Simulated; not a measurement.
A relaxation computed with an electronic-structure code, from input to last step.

```yaml
crystal:
  lattice:
    - [3.7060512093, 0.0, 0.0]
    - [0.0, 3.7060512093, 0.0]
    - [0.0, 0.0, 5.6546988767]
  atoms:
    - { symbol: Li, position: [0.0, 0.0, 0.0] }
    - { symbol: Li, position: [0.5, 0.5, 0.0] }
    - { symbol: Li, position: [0.0, 0.5, 0.27] }
    - { symbol: Li, position: [0.5, 0.0, 0.73] }
    - { symbol: Ge, position: [0.0, 0.5, 0.7] }
    - { symbol: Ge, position: [0.5, 0.0, 0.3] }
basis:
  ecutwfc: 420
kpoints:
  mp_grid: { grid: [6, 6, 4] }
hamiltonian:
  xc: pbe
scf:
  occupations: { method: gaussian, width: 0.1 }
  lower_state_search: "off"
output:
  forces: true
  stress: true
  eigenvalues: true
relax:
  adjacent_minimum: "off"
  f_tol: 0.04
  max_steps: 70
  cell: { stress_tol: 0.4 }
```

```bash
dft run input.yaml --threads 1 --pin off --max-ram 2560MiB --backend cpu --events-out ev --progress --plain --runs-dir out
```

The calculation used DFT PBE, scalar-relativistic, plane waves, PAW.

Of 17 frames 10 are shown, positions in Å and forces in eV/Å; the SCF threshold varies from step to step. Steps run on the plane waves of an earlier cell, with a Pulay correction in the pressure. The basis is chosen afresh for the last frame, the zero of the energies, and at times for earlier ones too; energy and pressure step there, also at an unchanged geometry. Here that happened at step 8 (-21 meV/atom, 1.7 GPa); the frames before carry an error of that size. The mark taken_back stands on steps that the optimiser undid.

```xyz
6
Lattice="3.7061 0.0000 0.0000 0.0000 3.7061 0.0000 0.0000 0.0000 5.6547" Properties=species:S:1:pos:R:3:forces:R:3 pbc="T T T" step=1 free_energy_over_end_meV_per_atom=312.78 pressure_GPa=12.54
Li    0.0000    0.0000    0.0000    0.0000    0.0000    0.0000
Li    1.8530    1.8530    0.0000    0.0000    0.0000    0.0000
Li    0.0000    1.8530    1.5268    0.0000    0.0000    0.6255
Li    1.8530    0.0000    4.1279    0.0000    0.0000   -0.6255
Ge    0.0000    1.8530    3.9583    0.0000    0.0000   -0.1908
Ge    1.8530    0.0000    1.6964    0.0000    0.0000    0.1908
6
Lattice="3.8669 0.0000 0.0000 0.0000 3.8669 0.0000 0.0000 0.0000 6.2150" Properties=species:S:1:pos:R:3:forces:R:3 pbc="T T T" step=3 free_energy_over_end_meV_per_atom=154.76 pressure_GPa=2.77
Li    0.0000    0.0000    0.0000    0.0000    0.0000    0.0000
Li    1.9334    1.9334    0.0000    0.0000    0.0000    0.0000
Li    0.0000    1.9334    1.8817    0.0000    0.0000    0.3148
Li    1.9334    0.0000    4.3334    0.0000    0.0000   -0.3148
Ge    0.0000    1.9334    4.4136    0.0000    0.0000    0.0998
Ge    1.9334    0.0000    1.8015    0.0000    0.0000   -0.0998
6
Lattice="3.7717 0.0000 0.0000 0.0000 3.7717 0.0000 0.0000 0.0000 6.7771" Properties=species:S:1:pos:R:3:forces:R:3 pbc="T T T" step=5 free_energy_over_end_meV_per_atom=100.31 pressure_GPa=0.76
Li    0.0000    0.0000    0.0000    0.0000    0.0000    0.0000
Li    1.8858    1.8858    0.0000    0.0000    0.0000    0.0000
Li    0.0000    1.8858    2.3228    0.0000    0.0000    0.1156
Li    1.8858    0.0000    4.4543    0.0000    0.0000   -0.1156
Ge    0.0000    1.8858    4.8946    0.0000    0.0000    0.0910
Ge    1.8858    0.0000    1.8825    0.0000    0.0000   -0.0910
6
Lattice="3.7237 0.0000 0.0000 0.0000 3.7237 0.0000 0.0000 0.0000 7.0524" Properties=species:S:1:pos:R:3:forces:R:3 pbc="T T T" step=6 free_energy_over_end_meV_per_atom=89.01 pressure_GPa=-0.40
Li    0.0000    0.0000    0.0000    0.0000    0.0000    0.0000
Li    1.8619    1.8619    0.0000    0.0000    0.0000    0.0000
Li    0.0000    1.8619    2.5801    0.0000    0.0000   -0.0204
Li    1.8619    0.0000    4.4723    0.0000    0.0000    0.0204
Ge    0.0000    1.8619    5.1600    0.0000    0.0000    0.1077
Ge    1.8619    0.0000    1.8924    0.0000    0.0000   -0.1077
6
Lattice="3.6553 0.0000 0.0000 0.0000 3.6553 0.0000 0.0000 0.0000 7.1575" Properties=species:S:1:pos:R:3:forces:R:3 pbc="T T T" step=8 free_energy_over_end_meV_per_atom=66.12 pressure_GPa=1.78
Li    0.0000    0.0000    0.0000    0.0000    0.0000    0.0000
Li    1.8276    1.8276    0.0000    0.0000    0.0000    0.0000
Li    0.0000    1.8276    2.6774    0.0000    0.0000   -0.0077
Li    1.8276    0.0000    4.4802    0.0000    0.0000    0.0077
Ge    0.0000    1.8276    5.2756    0.0000    0.0000    0.0184
Ge    1.8276    0.0000    1.8819    0.0000    0.0000   -0.0184
6
Lattice="3.5359 0.0000 0.0000 0.0000 3.5359 0.0000 0.0000 0.0000 7.7157" Properties=species:S:1:pos:R:3:forces:R:3 pbc="T T T" step=10 free_energy_over_end_meV_per_atom=28.79 pressure_GPa=0.87
Li    0.0000    0.0000    0.0000    0.0000    0.0000    0.0000
Li    1.7679    1.7679    0.0000    0.0000    0.0000    0.0000
Li    0.0000    1.7679    3.0829    0.0000    0.0000   -0.0128
Li    1.7679    0.0000    4.6328    0.0000    0.0000    0.0128
Ge    0.0000    1.7679    5.7801    0.0000    0.0000   -0.1863
Ge    1.7679    0.0000    1.9357    0.0000    0.0000    0.1863
6
Lattice="3.3743 0.0000 0.0000 0.0000 3.3743 0.0000 0.0000 0.0000 8.2667" Properties=species:S:1:pos:R:3:forces:R:3 pbc="T T T" step=12 free_energy_over_end_meV_per_atom=3.23 pressure_GPa=0.35
Li    0.0000    0.0000    0.0000    0.0000    0.0000    0.0000
Li    1.6872    1.6872    0.0000    0.0000    0.0000    0.0000
Li    0.0000    1.6872    3.4251    0.0000    0.0000   -0.1463
Li    1.6872    0.0000    4.8416    0.0000    0.0000    0.1463
Ge    0.0000    1.6872    6.1957    0.0000    0.0000   -0.0941
Ge    1.6872    0.0000    2.0710    0.0000    0.0000    0.0941
6
Lattice="3.4005 0.0000 0.0000 0.0000 3.4005 0.0000 0.0000 0.0000 8.3644" Properties=species:S:1:pos:R:3:forces:R:3 pbc="T T T" step=13 free_energy_over_end_meV_per_atom=4.94 pressure_GPa=-0.45 taken_back
Li    0.0000    0.0000    0.0000    0.0000    0.0000    0.0000
Li    1.7002    1.7002    0.0000    0.0000    0.0000    0.0000
Li    0.0000    1.7002    3.3433    0.0000    0.0000    0.1896
Li    1.7002    0.0000    5.0211    0.0000    0.0000   -0.1896
Ge    0.0000    1.7002    6.2576    0.0000    0.0000    0.1040
Ge    1.7002    0.0000    2.1068    0.0000    0.0000   -0.1040
6
Lattice="3.4009 0.0000 0.0000 0.0000 3.4009 0.0000 0.0000 0.0000 8.2338" Properties=species:S:1:pos:R:3:forces:R:3 pbc="T T T" step=15 free_energy_over_end_meV_per_atom=0.31 pressure_GPa=0.25
Li    0.0000    0.0000    0.0000    0.0000    0.0000    0.0000
Li    1.7004    1.7004    0.0000    0.0000    0.0000    0.0000
Li    0.0000    1.7004    3.3616    0.0000    0.0000    0.0049
Li    1.7004    0.0000    4.8722    0.0000    0.0000   -0.0049
Ge    0.0000    1.7004    6.1550    0.0000    0.0000    0.0208
Ge    1.7004    0.0000    2.0787    0.0000    0.0000   -0.0208
6
Lattice="3.3947 0.0000 0.0000 0.0000 3.3947 0.0000 0.0000 0.0000 8.3023" Properties=species:S:1:pos:R:3:forces:R:3 pbc="T T T" step=17 free_energy_over_end_meV_per_atom=0.00 pressure_GPa=0.02
Li    0.0000    0.0000    0.0000    0.0000    0.0000    0.0000
Li    1.6974    1.6974    0.0000    0.0000    0.0000    0.0000
Li    0.0000    1.6974    3.3891    0.0000    0.0000    0.0032
Li    1.6974    0.0000    4.9132    0.0000    0.0000   -0.0032
Ge    0.0000    1.6974    6.2147    0.0000    0.0000   -0.0018
Ge    1.6974    0.0000    2.0877    0.0000    0.0000    0.0018
```

The start puts this composition into another compound's structure type, which needn't suit it. At the end the space group is P4/nmm (tolerance 0.05 Å).

The run took 83 s on 1 thread of Intel(R) Xeon(R) Platinum 8488C (Sapphire Rapids), with other jobs on the host, peak memory 0.42 GiB.

The k mesh is coarse.